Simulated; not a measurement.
An input:

Input:
```yaml
crystal:
  lattice:
    - [7.0132303626, 0.0, 0.0]
    - [0.0, 4.2711644853, 0.0]
    - [0.0, 0.0, 7.4587331157]
  atoms:
    - { symbol: Y, position: [0.9971828612, 0.25, 0.7015778848] }
    - { symbol: Y, position: [0.0028171388, 0.75, 0.2984221152] }
    - { symbol: Y, position: [0.5028171388, 0.75, 0.2015778848] }
    - { symbol: Y, position: [0.4971828612, 0.25, 0.7984221152] }
    - { symbol: Si, position: [0.3129392958, 0.25, 0.4120087506] }
    - { symbol: Si, position: [0.6870607042, 0.75, 0.5879912494] }
    - { symbol: Si, position: [0.1870607042, 0.75, 0.9120087506] }
    - { symbol: Si, position: [0.8129392958, 0.25, 0.0879912494] }
    - { symbol: Pt, position: [0.1993536011, 0.25, 0.0843977545] }
    - { symbol: Pt, position: [0.8006463989, 0.75, 0.9156022455] }
    - { symbol: Pt, position: [0.3006463989, 0.75, 0.5843977545] }
    - { symbol: Pt, position: [0.6993536011, 0.25, 0.4156022455] }
kpoints:
  mp_grid: { grid: [6, 10, 6] }
  band_path:
    path:
      - [[0.0, 0.0, 0.0], [0.5, 0.0, 0.0], [0.5, 0.5, 0.0], [0.0, 0.5, 0.0], [0.0, 0.0, 0.0], [0.0, 0.0, 0.5], [0.5, 0.0, 0.5], [0.5, 0.5, 0.5], [0.0, 0.5, 0.5], [0.0, 0.0, 0.5]]  # Γ-X-S-Y-Γ-Z-U-R-T-Z
      - [[0.5, 0.0, 0.0], [0.5, 0.0, 0.5]]  # X-U
      - [[0.0, 0.5, 0.0], [0.0, 0.5, 0.5]]  # Y-T
      - [[0.5, 0.5, 0.0], [0.5, 0.5, 0.5]]  # S-R
    npoints: 9
hamiltonian:
  xc: r2scan
  pseudopotentials: { kind: paw }
scf:
  n_extra_bands: 24
  convergence: { dr2_threshold: 0.0000000001 }
  occupations: { method: gaussian, width: 0.05 }
checkpoint: { write: metal.run }
output:
  forces: true
  stress: true
  eigenvalues: true
  cutoff_correction: 700 eV
  dos:
    e_range: [-15.0, 12.0]
    de: 0.05
    nscf_kmesh: { grid: [9, 15, 9] }
    projected: { site_lists: { cell: [Pt, Si, Y] } }
```

Task: How many symmetry operations and irreducible k-points will the run report?

Result: 8 operations, 96 of 360 k-points.

Task: With a cutoff of 500 eV, how many plane waves at Γ?

Result: 5665.

It took around 11 core-minutes (rough) on shared server cores.

Space group Pnma. The first step of the workflow began from a Materials Project structure, measured or hypothetical; the Crystallography Open Database copy checked does not list it. With Si and Pt taken as one species the cell has the higher symmetry Imma, so it may be an ordered model of a mixed-site phase. Its standing as an ambient phase is unchecked. The cell was relaxed with r²SCAN under the symmetry of its start; whether a distortion lowers the energy is not shown. No spin polarisation was allowed. Spin–orbit coupling is left out wherever it is not named.

Potentials: the later of the program's two PAW sets.

The program is a plane-wave DFT code.
